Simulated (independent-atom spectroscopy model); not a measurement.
Model calculation of the refractive index n = 1 − δ + i β from Henke atomic scattering factors, independent atoms; the tables cover 30 eV to 30 keV.

The intended calculation: Y₂CrSbO₇, density 5.823 g/cm³, photon energy 5414.7 eV.

Q: This was typed. What does the program do?

```yaml
formula: Y2CrSbO7
density: 5.823   # g/cm3
photon_energy: 5.4147   # eV
```

A: It refuses the input: photon energy outside the tables. The energy was typed in keV where eV is read. The sound input gives δ = 3.646e-05 and β = 3.563e-06.
